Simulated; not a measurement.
CoPtO$_{2}$ (delafossite type, space group R-3m)

```cif
data_CoO2Pt
_chemical_formula_sum 'Pt1 Co1 O2'
_space_group_name_H-M_alt 'P 1'
_space_group_IT_number 1
_cell_length_a 6.19129
_cell_length_b 6.19129
_cell_length_c 6.19129
_cell_angle_alpha 26.648
_cell_angle_beta 26.648
_cell_angle_gamma 26.648
loop_
_space_group_symop_operation_xyz
  'x, y, z'
loop_
_atom_site_label
_atom_site_type_symbol
_atom_site_fract_x
_atom_site_fract_y
_atom_site_fract_z
_atom_site_occupancy
Pt1 Pt 0.00000 0.00000 0.00000 1
Co1 Co 0.50000 0.50000 0.50000 1
O1 O 0.11235 0.11235 0.11235 1
O2 O 0.88765 0.88765 0.88765 1
```

This relaxed cell (volume V₀) is scaled evenly in all directions, its shape held. The atoms relax within the cell's symmetry.

These are PBE (plane waves to 420 eV, PAW, scalar-relativistic) values and carry that method's errors. k mesh 17×17×17 (Γ-centred), Fermi-Dirac smearing 0.05 eV. Energies are smeared free energies. With the shape held, the modulus is that of even scaling; a crystal free to change shape is softer. CoPtO2 is run without spin polarisation and with no Hubbard U. CoPtO2 (usually written PtCoO2) is a known metallic delafossite; the cell here was built from the delafossite prototype and relaxed, not taken from measurement. CoPtO2 was relaxed with its symmetry unable to fall. Spin-orbit coupling is left out, though Pt is heavy. ΔE is measured from the relaxed starting cell. The last digit holds for this mesh only.

```json
[
 {"V (Å³/atom)": "8.839", "ΔE (meV/atom)": "284.1"},
 {"V (Å³/atom)": "9.260", "ΔE (meV/atom)": "145.8"},
 {"V (Å³/atom)": "9.681", "ΔE (meV/atom)": "59.4"},
 {"V (Å³/atom)": "10.101", "ΔE (meV/atom)": "13.6"},
 {"V (Å³/atom)": "10.522", "ΔE (meV/atom)": "0.0"},
 {"V (Å³/atom)": "10.943", "ΔE (meV/atom)": "11.7"},
 {"V (Å³/atom)": "11.364", "ΔE (meV/atom)": "43.2"},
 {"V (Å³/atom)": "11.785", "ΔE (meV/atom)": "90.3"},
 {"V (Å³/atom)": "12.206", "ΔE (meV/atom)": "149.6"}
]
```

Question: What is the fitted pressure derivative B₀′?

Answer: 5.0.

Question: What bulk modulus at fixed cell shape B₀ follows from a third-order Birch-Murnaghan fit?

Answer: 239 GPa. Check by three points about V = 10.522 Å³/atom, step 0.842: d²E/dV² ≈ (59 − 2·0 + 43) meV / 0.842² = 0.144 eV/Å⁶, and V·d²E/dV² × 160.2 = 243 GPa.

(A scan under strain: stresses follow from slopes of the energy per volume, elastic moduli from its curvatures.)
